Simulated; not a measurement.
A run. Input:

Input:
```yaml
crystal:
  lattice:
    - [5.4305361321, 0.0, 0.0]
    - [-2.7152680661, 4.7029822466, 0.0]
    - [0.0, 0.0, 11.7037101694]
  atoms:
    - { symbol: K, position: [0.0, 0.0, 0.0] }
    - { symbol: K, position: [0.0, 0.0, 0.5] }
    - { symbol: K, position: [0.3333333333, 0.6666666667, 0.25] }
    - { symbol: K, position: [0.6666666667, 0.3333333333, 0.75] }
    - { symbol: Te, position: [0.3333333333, 0.6666666667, 0.6305530481] }
    - { symbol: Te, position: [0.6666666667, 0.3333333333, 0.3694469519] }
    - { symbol: Te, position: [0.6666666667, 0.3333333333, 0.1305530481] }
    - { symbol: Te, position: [0.3333333333, 0.6666666667, 0.8694469519] }
kpoints:
  mp_grid: { grid: [6, 6, 3] }
basis: { xc_grid: 2 }
hamiltonian:
  xc: lda
  pseudopotentials: { kind: paw }
scf:
  occupations: { method: gaussian, width: 0.01 }
relax:
  f_tol: 0.002
  max_steps: 60
  cell: { stress_tol: 0.004 }
output: { eigenvalues: true }
```

Output (shortened):

```
Pseudopotential: K, paw, valence charge 9
Pseudopotential: Te, paw, valence charge 16
Functional definition: SPW92
Crystal: 8 atoms, lattice volume = 298.909 Å³
Basis set: ecut = 420 eV, 5793 PW (Γ), exchange–correlation on 80×80×160 points (8 copies of the dense FFT grid, shifted against one another)
Bands: 60, of which v1, the nominal top of the filled ones, is band 50 counted from 1 (49 counted from 0)
Symmetry: 24 space group operations
Space group: P63/mmc (ITA 194), of the structure as read, at distance tolerance 6.7e-5 Å
k-points: 14 of 108
SCF iter   1: F=—  HF=-33300.442604 eV  |F-HF|=—  |Δ(HF+E_count)|=         —  Δρ=4.77e-3  dr2=3.21e-2  ethr=1.77e-3  ⟨swp⟩=9.0  Hψ=3879  notcnv=0
preconditioner: auto → Resta (q_TF=auto, 2.273 Å⁻¹)
SCF iter   2: F=—  HF=-33300.434523 eV  |F-HF|=—  |Δ(HF+E_count)|=   8.08e-3  Δρ=2.44e-3  dr2=8.26e-3  ethr=3.21e-5  ⟨swp⟩=3.3  Hψ=1671  notcnv=0  defer=80
SCF iter   3: F=—  HF=-33300.432971 eV  |F-HF|=—  |Δ(HF+E_count)|=   1.55e-3  Δρ=3.25e-4  dr2=4.35e-4  ethr=8.26e-6  ⟨swp⟩=3.1  Hψ=1523  notcnv=0  defer=80
SCF iter   4: F=—  HF=-33300.432950 eV  |F-HF|=—  |Δ(HF+E_count)|=   2.14e-5  Δρ=9.24e-5  dr2=3.48e-5  ethr=4.35e-7  ⟨swp⟩=3.0  Hψ=1459  notcnv=0  defer=80
SCF iter   5: F=—  HF=-33300.433058 eV  |F-HF|=—  |Δ(HF+E_count)|=   1.08e-4  Δρ=2.86e-5  dr2=2.58e-6  ethr=3.48e-8  ⟨swp⟩=2.0  Hψ=1460  notcnv=0  defer=80
SCF iter   6: F=-33300.433059 eV  HF=-33300.433059 eV  |F-HF|=4.97e-8  |Δ(HF+E_count)|=   1.04e-6  Δρ=5.02e-6  dr2=9.59e-8  ethr=1.00e-10  ⟨swp⟩=12.7  Hψ=4745  notcnv=0
SCF 1 converged in 6 iterations: F = -33300.433059 eV  dr2 = 9.59e-8
relax step   1: F+E_penalty+E_count = -33300.43305918 eV  Δ(F+E_penalty+E_count) = +0.000e0 eV  max|allowed force component| = 9.753e-3 eV/Å  Δτ_max = 0.0000 Å  P = -0.001 GPa  Ω = 298.909 Å³  (6 SCF iters, dr2 threshold 1.00e-7 eV, accepted)
Crystal: 8 atoms, lattice volume = 298.815 Å³
iter 1 solved again at ethr=3.42e-9 eV; its pass at ethr=3.10e-3 eV (dr2=3.42e-6 eV) is discarded
SCF iter   1: F=—  HF=-33300.433087 eV  |F-HF|=—  |Δ(HF+E_count)|=         —  Δρ=4.45e-5  dr2=4.06e-6  ethr=3.42e-9  ⟨swp⟩=3.0  Hψ=3402  notcnv=0
preconditioner: auto → Resta (q_TF=auto, 2.273 Å⁻¹)
SCF iter   2: F=—  HF=-33300.433086 eV  |F-HF|=—  |Δ(HF+E_count)|=   9.73e-7  Δρ=2.28e-5  dr2=7.09e-7  ethr=3.42e-9  ⟨swp⟩=2.5  Hψ=1256  notcnv=0
SCF iter   3: F=—  HF=-33300.433086 eV  |F-HF|=—  |Δ(HF+E_count)|=   1.20e-7  Δρ=4.68e-6  dr2=4.59e-8  ethr=7.09e-10  ⟨swp⟩=2.0  Hψ=1010  notcnv=0
SCF iter   4: F=-33300.433086 eV  HF=-33300.433086 eV  |F-HF|=3.27e-10  |Δ(HF+E_count)|=   2.10e-9  Δρ=8.78e-7  dr2=2.67e-9  ethr=5.94e-12  ⟨swp⟩=7.5  Hψ=3474  notcnv=0
SCF 2 converged in 4 iterations: F = -33300.433086 eV  dr2 = 2.67e-9
relax step   2: F+E_penalty+E_count = -33300.43308604 eV  Δ(F+E_penalty+E_count) = -2.686e-5 eV  max|allowed force component| = 4.151e-3 eV/Å  Δτ_max = 0.0013 Å  P = -0.008 GPa  Ω = 298.815 Å³  energy of the carried Pulay correction = +1.022e-5 eV  (4 SCF …
Crystal: 8 atoms, lattice volume = 298.745 Å³
iter 1 solved again at ethr=7.70e-10 eV; its pass at ethr=3.10e-3 eV (dr2=7.70e-7 eV) is discarded
SCF iter   1: F=—  HF=-33300.433099 eV  |F-HF|=—  |Δ(HF+E_count)|=         —  Δρ=7.58e-6  dr2=4.33e-7  ethr=7.70e-10  ⟨swp⟩=3.0  Hψ=3318  notcnv=0
preconditioner: auto → Resta (q_TF=auto, 2.273 Å⁻¹)
SCF iter   2: F=—  HF=-33300.433099 eV  |F-HF|=—  |Δ(HF+E_count)|=   1.00e-7  Δρ=3.69e-6  dr2=6.17e-8  ethr=4.33e-10  ⟨swp⟩=2.1  Hψ=1021  notcnv=0
SCF iter   3: F=—  HF=-33300.433098 eV  |F-HF|=—  |Δ(HF+E_count)|=   1.09e-8  Δρ=1.25e-6  dr2=9.40e-9  ethr=6.17e-11  ⟨swp⟩=2.4  Hψ=1316  notcnv=0
SCF iter   4: F=-33300.433098 eV  HF=-33300.433098 eV  |F-HF|=1.16e-10  |Δ(HF+E_count)|=  2.18e-10  Δρ=3.14e-7  dr2=6.47e-10  ethr=1.08e-12  ⟨swp⟩=4.3  Hψ=3128  notcnv=0
SCF 3 converged in 4 iterations: F = -33300.433098 eV  dr2 = 6.47e-10
relax step   3: F+E_penalty+E_count = -33300.43309850 eV  Δ(F+E_penalty+E_count) = -1.246e-5 eV  max|allowed force component| = 3.561e-4 eV/Å  Δτ_max = 0.0000 Å  P = -0.002 GPa  Ω = 298.745 Å³  energy of the carried Pulay correction = +1.770e-5 eV  (4 SCF …
Crystal: 8 atoms, lattice volume = 298.711 Å³
iter 1 solved again at ethr=2.93e-10 eV; its pass at ethr=3.10e-3 eV (dr2=2.93e-7 eV) is discarded
SCF iter   1: F=—  HF=-33300.433103 eV  |F-HF|=—  |Δ(HF+E_count)|=         —  Δρ=6.91e-6  dr2=1.41e-7  ethr=2.93e-10  ⟨swp⟩=3.0  Hψ=3499  notcnv=0
preconditioner: auto → Resta (q_TF=auto, 2.273 Å⁻¹)
SCF iter   2: F=—  HF=-33300.433103 eV  |F-HF|=—  |Δ(HF+E_count)|=   1.90e-8  Δρ=3.67e-6  dr2=3.79e-8  ethr=1.41e-10  ⟨swp⟩=2.0  Hψ=930  notcnv=0
SCF iter   3: F=—  HF=-33300.433103 eV  |F-HF|=—  |Δ(HF+E_count)|=   2.38e-9  Δρ=6.51e-7  dr2=2.04e-9  ethr=3.79e-11  ⟨swp⟩=2.0  Hψ=983  notcnv=0
SCF iter   4: F=—  HF=-33300.433103 eV  |F-HF|=—  |Δ(HF+E_count)|=  9.46e-11  Δρ=2.07e-7  dr2=1.94e-10  ethr=2.04e-12  ⟨swp⟩=2.0  Hψ=1540  notcnv=0
SCF iter   5: F=-33300.433103 eV  HF=-33300.433103 eV  |F-HF|=7.28e-12  |Δ(HF+E_count)|=  4.37e-11  Δρ=5.05e-8  dr2=1.16e-11  ethr=1.00e-12  ⟨swp⟩=5.0  Hψ=2814  notcnv=0
SCF 4 converged in 5 iterations: F = -33300.433103 eV  dr2 = 1.16e-11
relax step   4: F+E_penalty+E_count = -33300.43310288 eV  Δ(F+E_penalty+E_count) = -4.380e-6 eV  max|allowed force component| = 1.676e-4 eV/Å  Δτ_max = 0.0002 Å  P = +0.000 GPa  Ω = 298.711 Å³  energy of the carried Pulay correction = +2.143e-5 eV  (5 SCF …
Crystal: 8 atoms, lattice volume = 298.711 Å³
iter 1 solved again at ethr=1.94e-7 eV; its pass at ethr=3.10e-3 eV (dr2=1.94e-4 eV) is discarded
SCF iter   1: F=—  HF=-33300.432977 eV  |F-HF|=—  |Δ(HF+E_count)|=         —  Δρ=1.26e-6  dr2=4.24e-9  ethr=1.94e-7  ⟨swp⟩=4.9  Hψ=6216  notcnv=0
preconditioner: auto → Resta (q_TF=auto, 2.273 Å⁻¹)
SCF iter   2: F=—  HF=-33300.433077 eV  |F-HF|=—  |Δ(HF+E_count)|=   9.99e-5  Δρ=7.03e-7  dr2=1.67e-9  ethr=4.24e-12  ⟨swp⟩=4.0  Hψ=2340  notcnv=0
SCF iter   3: F=—  HF=-33300.433077 eV  |F-HF|=—  |Δ(HF+E_count)|=  3.71e-10  Δρ=4.74e-7  dr2=5.46e-10  ethr=1.67e-12  ⟨swp⟩=2.0  Hψ=884  notcnv=0
SCF iter   4: F=—  HF=-33300.433077 eV  |F-HF|=—  |Δ(HF+E_count)|=  1.38e-10  Δρ=7.20e-8  dr2=8.65e-12  ethr=5.46e-13 (applied; sched 1.00e-12)  ⟨swp⟩=2.6  Hψ=1394  notcnv=0
SCF iter   5: F=—  HF=-33300.433077 eV  |F-HF|=—  |Δ(HF+E_count)|=  1.46e-11  Δρ=4.66e-8  dr2=1.22e-11  ethr=8.65e-15 (applied; sched 1.00e-12)  ⟨swp⟩=2.1  Hψ=1552  notcnv=0
SCF iter   6: F=—  HF=-33300.433077 eV  |F-HF|=—  |Δ(HF+E_count)|=  1.46e-11  Δρ=1.46e-8  dr2=1.04e-12  ethr=1.22e-14 (applied; sched 1.00e-12)  ⟨swp⟩=2.0  Hψ=997  notcnv=0
SCF iter   7: F=-33300.433077 eV  HF=-33300.433077 eV  |F-HF|=7.28e-12  |Δ(HF+E_count)|=  1.46e-11  Δρ=3.91e-9  dr2=6.96e-14  ethr=1.00e-12  ⟨swp⟩=5.5  Hψ=2868  notcnv=0
SCF 5 converged in 7 iterations: F = -33300.433077 eV  dr2 = 6.96e-14
relax step   5: F+E_penalty+E_count = -33300.43307738 eV  Δ(F+E_penalty+E_count) = +2.550e-5 eV  max|allowed force component| = 1.694e-4 eV/Å  Δτ_max = 0.0000 Å  P = +0.000 GPa  Ω = 298.711 Å³  stress off target by 1.57e-3 GPa  SCF on the basis re-selected at …
basis re-selected at this cell: Δ(F+E_penalty+E_count) = +2.550e-5 eV, ΔP =  0.000 GPa vs the last step
the relaxation is at rest under the 24 symmetry operations that the run kept from its start: a minimum is not shown …
SCF converged after 7 iterations
Stability not checked: this state was not tested for a lower state beside it, because too few of the mixer's solves of this state at the end of the SCF gave a …
Free energy (F): -33300.433077 eV
Harris-Foulkes:  -33300.433077 eV  (|F-HF|=7.28e-12)
Internal energy: -33300.433077 eV  (E = F + TS)
E sigma→0 (E₀):  -33300.433077 eV
Fermi energy:    5.320478 eV
--- Per-component energies (eV) ---
  E_band       = -1606.494784
  E_kinetic    = 1745.907365
  E_local      = -8609.791929  (includes V_loc(G=0)·N_el)
  E_nonlocal   = -1155.748114
  E_hartree    = 4571.909365
  E_xc         = -1028.518819
  E_vxc        = -1075.222905  (∫ρ·V_xc dr)
  E_paw        = -21012.686295  (= ΣΔE_a)
  E_vpaw       = -1655.457105  (= ΣTr[D̂ρ^β])
  E_aug_tail   = -0.000826  (compensation charges beyond the density's cutoff)
  E_ewald      = -7815.248469
  E_core_change = 3.744645  (= ΣΔE_core)
  E_smearing   =  0.000000  (= −TS)
  E_closure    = 0.000000  (closes the sum)
  Σ components = -33300.433077   (vs F -33300.433077, Δ=0.00e0)
  [band-id]    e_kinetic+e_local+e_nonlocal+2·e_hartree+e_vxc+e_vpaw+e_augmentation_tail = -1606.494784   (vs E_band -1606.494784, Δ=3.45e-7)
--- Forces (eV/Å), atoms counted from 1 ---
  atom   1  K      0.00000000     0.00000000     0.00000000
  atom   2  K      0.00000000     0.00000000     0.00000000
  atom   3  K      0.00000000     0.00000000     0.00000000
  atom   4  K      0.00000000     0.00000000     0.00000000
  atom   5  Te     0.00000000     0.00000000    -0.00016940
  atom   6  Te     0.00000000     0.00000000     0.00016940
  atom   7  Te     0.00000000     0.00000000    -0.00016940
  atom   8  Te     0.00000000     0.00000000     0.00016940
  max |Σ_I F_I| component: 3.26e-17 eV/Å
--- Stress (GPa, compression-positive) ---
       -0.000329       0.000000       0.000000
        0.000000      -0.000329       0.000000
        0.000000       0.000000       0.001574
  P = ⅓ Tr σ = 0.0003 GPa (0.003 kbar)
--- Band table (eV; the first three rows and the last of 14) ---
  k-point 0: bands = ["-31.0749", "-31.0748", "-30.9432", "-30.9432", "-30.9429", "-30.9428", "-30.9427", "-30.9427", "-30.9041", "-30.9041", "-30.9036", "-30.9036", "-30.6927", "-30.6927", "-30.6927", "-30.6927", "-30.6890", "-30.6890", "-30.6889", …
  k-point 1: bands = ["-31.0749", "-31.0748", "-30.9431", "-30.9431", "-30.9429", "-30.9428", "-30.9428", "-30.9428", "-30.9040", "-30.9040", "-30.9037", "-30.9037", "-30.6927", "-30.6927", "-30.6927", "-30.6927", "-30.6889", "-30.6889", "-30.6889", …
  k-point 2: bands = ["-31.0749", "-31.0748", "-30.9432", "-30.9432", "-30.9429", "-30.9428", "-30.9427", "-30.9427", "-30.9041", "-30.9041", "-30.9036", "-30.9036", "-30.6927", "-30.6927", "-30.6927", "-30.6926", "-30.6890", "-30.6890", "-30.6889", …
  k-point 13: bands = ["-31.0748", "-31.0748", "-30.9431", "-30.9430", "-30.9430", "-30.9428", "-30.9428", "-30.9428", "-30.9040", "-30.9038", "-30.9038", "-30.9037", "-30.6927", "-30.6927", "-30.6927", "-30.6926", "-30.6890", "-30.6889", "-30.6889", …
--- Relaxed structure (4 steps of the walk, 4 accepted, 1 SCFs on fresh bases) ---
  F+E_penalty+E_count = -33300.43307738 eV   max|allowed force component| = 1.694e-4 eV/Å   (the final SCF, on the basis selected at the relaxed cell)
  cell:  # Å, volume = 298.7109 Å³
    - [5.430290757413623, 2.8866208506720162e-11, 0.0]
    - [-2.7151453787318105, 4.702769745841604, 0.0]
    - [-1.340888406599998e-19, 0.0, 11.696992403338053]
  atoms:
    - { symbol: K, position: [0.0, 0.0, 0.0] }
    - { symbol: K, position: [0.0, 0.0, 0.5] }
    - { symbol: K, position: [0.3333333333333334, 0.6666666666666667, 0.25] }
    - { symbol: K, position: [0.6666666666666666, 0.33333333333333337, 0.7500000000000001] }
    - { symbol: Te, position: [0.3333333333333334, 0.6666666666666667, 0.6304301212525525] }
    - { symbol: Te, position: [0.6666666666666666, 0.33333333333333337, 0.36956987874744757] }
    - { symbol: Te, position: [0.6666666666666666, 0.33333333333333337, 0.13043012125255246] }
    - { symbol: Te, position: [0.3333333333333334, 0.6666666666666667, 0.8695698787474475] }
```

Cost: around 80 core-seconds (rough) on shared cores.

Space group P6_3/mmc. The workflow started from a Materials Project entry (that database holds measured and hypothetical structures alike); the Crystallography Open Database files this formula in space group No. 194, but the cells were not matched. Whether it is the stable phase at ambient conditions was not checked. The LDA relaxation kept the symmetry of its start; its stability against distortions is not shown here. Spin–orbit coupling is left out wherever it is not named.

Potentials: the later of the program's two PAW sets.

The program is a plane-wave DFT code.
